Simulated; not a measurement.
# ThGe, one cell by several methods

```
Th Ge
1.0
     0.00000    3.04610    3.04610
     3.04610    0.00000    3.04610
     3.04610    3.04610    0.00000
Th Ge
1 1
Direct
  0.50000 0.50000 0.50000
  0.00000 0.00000 0.00000
```

Atom numbers follow the list: Th1, Ge2.

Structure from Materials Project entry mp-1093 (possibly hypothetical), not relaxed further.

No spin–orbit coupling, which matters for the heavy atoms here.

All numbers are computed: DFT, LDA, PAW with the program's default frozen-core files, scalar-relativistic; DFT, LDA, all-electron LAPW, scalar-relativistic.

For PAW: a Γ-centred 9×9×9 k mesh, Fermi–Dirac smearing of 0.05 eV, cutoff 420 eV, no spin polarisation; the PAW files were made with PBE, and the program remakes their frozen cores for this functional. LAPW targets a basis error of 0.5 meV/atom. The runs share mesh, smearing and spin set-up. Plane-wave (PAW) pressures include the program's estimate of the Pulay term.

Stress and pressure are positive in compression.

Levels count from the Fermi level.

PAW results:

```csv
quantity,PAW
pressure (GPa),-5.03
highest filled level at X (eV),-0.556
lowest empty level at X (eV),0.129
highest filled level at Γ (eV),-8.800
lowest empty level at Γ (eV),0.149
```

Question: What does full-potential LAPW give for the same quantities?

Answer: 
```
                      quantity    LAPW
                pressure (GPa)   -4.99
highest filled level at X (eV)  -0.556
  lowest empty level at X (eV)   0.130
highest filled level at Γ (eV)  -8.804
  lowest empty level at Γ (eV)   0.151
```

Of two timed runs behind this (inputs of 2 atoms), the shorter took 5.7 s of wall time and the longer 16 s, on one thread (processor not recorded). The program was a development build.
